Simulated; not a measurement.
MgO:
```yaml
crystal:
  lattice:
    - [0.00000, 2.10090, 2.10090]
    - [2.10090, 0.00000, 2.10090]
    - [2.10090, 2.10090, 0.00000]
  atoms:
    - { symbol: O, position: [0.00000, 0.00000, 0.00000] }
    - { symbol: Mg, position: [0.50000, 0.50000, 0.50000] }
```

Relaxed with HSE06. Special points in fractions of this cell's reciprocal vectors: Γ (0.000, 0.000, 0.000); X (0.500, 0.000, 0.500); U (0.625, 0.250, 0.625); K (0.375, 0.375, 0.750); L (0.500, 0.500, 0.500); W (0.500, 0.250, 0.750).

List the band energies nearest the valence-band maximum at these points for plane-wave PAW HSE06.

In eV from the valence-band maximum; about four levels below and three above (degenerate sets whole), none deeper than 8.9 eV; … stands for higher levels left out; points with the same levels are listed once.

| k | below | above |
|---|---|---|
| Γ | 0.00 0.00 0.00 | 6.56 … |
| X | -4.38 -1.47 -1.47 | 10.88 … |
| U | -3.75 -2.90 -1.25 | 11.99 … |
| L | -4.95 -0.72 -0.72 | 9.75 … |
| W | -3.17 -3.17 -1.90 | … |

Space group Fm-3m (rock salt). The HSE06 relaxation kept the symmetry of its start. The hybrid was solved on an 8×8×8 mesh and along the path; its band edges are the extreme levels among these.

Potentials: the later of the program's two PAW sets.
